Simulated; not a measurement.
The relaxed structure here is a generated cell of SiC: the first start was made by a random draw of sites in a space group, and the end was not matched to a known phase here, so it may be hypothetical. Known forms of SiC include space group No. 186, 216.

One stationary structure of SiC. Method: r2SCAN (plane waves to 500 eV, PAW, scalar-relativistic).

```cif
data_C4Si4
_chemical_formula_sum 'C4 Si4'
_space_group_name_H-M_alt 'P 1'
_space_group_IT_number 1
_cell_length_a 4.66808
_cell_length_b 4.66808
_cell_length_c 4.66808
_cell_angle_alpha 78.703
_cell_angle_beta 78.703
_cell_angle_gamma 78.703
loop_
_space_group_symop_operation_xyz
  'x, y, z'
loop_
_atom_site_label
_atom_site_type_symbol
_atom_site_fract_x
_atom_site_fract_y
_atom_site_fract_z
_atom_site_occupancy
C1 C 0.70944 0.29056 0.00000 1
C2 C 0.00000 0.70944 0.29056 1
C3 C 0.29056 0.00000 0.70944 1
C4 C 0.50000 0.50000 0.50000 1
Si1 Si 0.40878 0.59122 0.00000 1
Si2 Si 0.00000 0.40878 0.59122 1
Si3 Si 0.59122 0.00000 0.40878 1
Si4 Si 0.00000 0.00000 0.00000 1
```

Problem. Find the space group and the Wyckoff positions (tolerance 0.01 Å).

Solution. Space group R32, hexagonal axes (No. 155); a = 5.920 Å, b = 5.920 Å, c = 9.539 Å, α = 90.00°, β = 90.00°, γ = 120.00°

```json
[
 {"atom": "C", "site": "9d", "symmetry": ".2", "x": "0.2906", "y": "0.2906", "z": "0.0000"},
 {"atom": "C", "site": "3b", "symmetry": "32", "x": "0.0000", "y": "0.0000", "z": "0.5000"},
 {"atom": "Si", "site": "9d", "symmetry": ".2", "x": "0.0000", "y": "0.4088", "z": "0.0000"},
 {"atom": "Si", "site": "3a", "symmetry": "32", "x": "0.0000", "y": "0.0000", "z": "0.0000"}
]
```

Problem. Give the shortest distances between elements (the closest pairs, up to four, under 3.6 Å).

Solution. C–Si 1.72 Å; Si–Si 2.42 Å; C–C 2.64 Å.

```yaml
volume_per_atom: 12.06 Å³
band_gap: zero (metallic)
Density of states at the Fermi level: about 0.34 states/eV/atom (0.05 eV Fermi–Dirac broadening, 10×10×10 k-mesh)
```

No spin polarisation in the result.

The run could not lower the symmetry of its start; a shaken copy of this end point relaxes with r2SCAN to P1 (No. 1), 1.10 eV/atom lower.
